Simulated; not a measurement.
WS2:
```yaml
crystal:
  lattice:
    - [3.15394, 0.00000, 0.00000]
    - [-1.57697, 2.73140, 0.00000]
    - [0.00000, 0.00000, 6.70173]
  atoms:
    - { symbol: W, position: [0.00000, 0.00000, 0.00000] }
    - { symbol: S, position: [0.33333, 0.66667, 0.76482] }
    - { symbol: S, position: [0.33333, 0.66667, 0.23518] }
```

Relaxed with PBE+D3(BJ).

**Question.** Give the Bader charges and basin volumes of the independent atoms, plane-wave PAW PBE+D3(BJ).

**Answer.** 

```tsv
atom	Bader charge (e)	Bader volume (Å³)
W1	+1.37	12.9
S2	-0.68	22.4
```

Space group P-6m2. The first step of the workflow began from a Materials Project structure, measured or hypothetical; the Crystallography Open Database copy checked does not list it. It is not the phase usual at ambient conditions (space group No. 194). The cell keeps a stress of up to 0.3 GPa. Symmetry was held in the PBE+D3(BJ) relaxation. At this level the phase is mechanically unstable. No spin polarisation was allowed. Spin–orbit coupling is left out wherever it is not named.

Potentials: the later of the program's two PAW sets.
